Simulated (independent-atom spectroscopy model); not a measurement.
Calculated for a thin film: kinematic factor at the mean atomic weight, Rutherford cross section in the laboratory frame with L'Ecuyer screening, area = atoms × cross section. Energy loss, isotope splitting and nuclear resonances are left out, resolution is ideal, and atoms about as light as the ion give no peak. Conditions: 1 MeV ⁴He ions, scattering angle 170°.

Question: Which composition gives this spectrum?

```
energy (keV)  relative intensity
         362                19.5
         672                45.0
         752                38.3
         847               100.0
```

In this model the signal per atom, relative to the largest, is 0.0325 for the peak at 362, 0.225 for the peak at 672, 0.383 for the peak at 752, 1.00 for the peak at 847.

A. Ca₃Fe₂Mo₂O₁₂
B. Ca₂Fe₂MoO₆
C. Ca₂Fe₂MoO₇
D. Ca₂FeMoO₆

Answer: D. Assignments: 362 O, 672 Ca, 752 Fe, 847 Mo. Intensity over signal per atom gives O 19.5/0.0325 ≈ 600, Ca 45.0/0.225 ≈ 200, Fe 38.3/0.383 ≈ 100, Mo 100.0/1.00 ≈ 100, in the ratio 6 : 2 : 1 : 1.
